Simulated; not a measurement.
A starting guess for Ru:

```xyz
2
Lattice="2.7000 0.0000 0.0000 -1.3500 2.3383 0.0000 0.0000 0.0000 4.2768" Properties=species:S:1:pos:R:3 pbc="T T T"
Ru     0.0000     1.5588     3.2076
Ru     1.3500     0.7794     1.0692
```

Q: What pressure does PBE in a plane-wave PAW code find here?

A: 6.4 GPa.

Q: Cell and atoms are relaxed under the start's symmetry. What changes?

A: The volume grows by 2.0 % and the energy changes by -6 meV/atom; space group P6_3/mmc. Structure at the end of this first relaxation, on a 14×14×8 k-mesh:
```xyz
2
Lattice="2.7221 0.0000 0.0000 -1.3610 2.3574 0.0000 0.0000 0.0000 4.2911" Properties=species:S:1:pos:R:3 pbc="T T T"
Ru     0.0000     1.5716     3.2183
Ru     1.3610     0.7858     1.0728
```

The PBE relaxation kept the symmetry of its start. The run is not spin-polarised.

Potentials: the earlier of the program's two PAW sets.
